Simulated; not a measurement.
SnS: from a starting cell to a relaxed one

The start is a generated trial cell of SnS in the cinnabar structure type. A full variable-cell relaxation at zero pressure is run with PBEsol (plane waves to 420 eV, PAW, scalar-relativistic). The first steps use a coarse 6×6×3 k-mesh.

Initial structure:
```
SnS
1.0
    4.25995     0.00000     0.00000
   -2.12997     3.68922     0.00000
    0.00000     0.00000     9.75934
Sn S
3 3
Direct
  0.71980   0.00000   0.66667
  0.00000   0.71980   0.33333
  0.28020   0.28020   0.00000
  0.48890   0.00000   0.16667
  0.00000   0.48890   0.83333
  0.51110   0.51110   0.50000
```

| Item | Result |
|---|---|
| Initial pressure | +6.2 GPa (positive: the cell is compressed) |
| Outcome | The space group goes from P3₂21 (No. 154) to Fm-3m (No. 225); the end is rock salt type, with 2 atoms in the primitive cell |
| Volume change | -7.3 %, from 25.56 to 23.69 Å³/atom |
| Shortest distances (start → end) | The closest pairs of elements (up to four, under 3.6 Å), start → end: S–Sn 2.43 → 2.87 Å |
| Band gap at the end | no clear gap: the sampled points leave 0.13 eV away from the symmetry points, which may be a band crossing missed between them |
| Optimiser moves | 9 |

Final values are on a 14×14×14 k-mesh of the relaxed cell. No spin polarisation in the result.

The run could not lose the symmetry of its start.

The first start was generated by placing the elements on the sites of a structure type. A measured structure of SnS has the same space group, Fm-3m (No. 225); the sites were not compared with it. Another known form has space group No. 62.
